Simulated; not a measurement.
Question: Each is relaxed and computed with an electronic-structure code at the PBE level (PAW). Which is the only metal?
A) SiSe2, Ibam (Se on 8j, Si on 4a)
B) Fe2Si, P4/nmm (Fe on 2a, Fe on 2c, Si on 2c)
C) Mg2Si, Pn-3m (Mg on 4c, Si on 2a)
D) SiC, wurtzite

Answer: B, Fe2Si, P4/nmm (Fe on 2a, Fe on 2c, Si on 2c). Fe2Si: metal; SiC: gap 2.31 eV (indirect); SiSe2: gap 2.21 eV (indirect); Mg2Si: gap 0.31 eV (direct). Spin orders computed, not proven ground states: Fe2Si, P4/nmm (Fe on 2a, Fe on 2c, Si on 2c) ferromagnetic. Constructed cells (a structure type filled with these elements, in neither database checked): Fe2Si, P4/nmm (Fe on 2a, Fe on 2c, Si on 2c); Mg2Si, Pn-3m (Mg on 4c, Si on 2a). Not the usual ambient phase: Mg2Si, Pn-3m (Mg on 4c, Si on 2a). Relaxed far from the usual cell of the phase: SiSe2, Ibam (Se on 8j, Si on 4a). Weakly bound layers, chains or molecules computed without a dispersion correction, so cells and soft constants are ill determined: SiSe2, Ibam (Se on 8j, Si on 4a). All cells were relaxed under the symmetry of their starts (and spin orders); stability against distortions was not tested throughout. Spin–orbit coupling is left out wherever it is not named.

Potentials: the later of the program's two PAW sets.
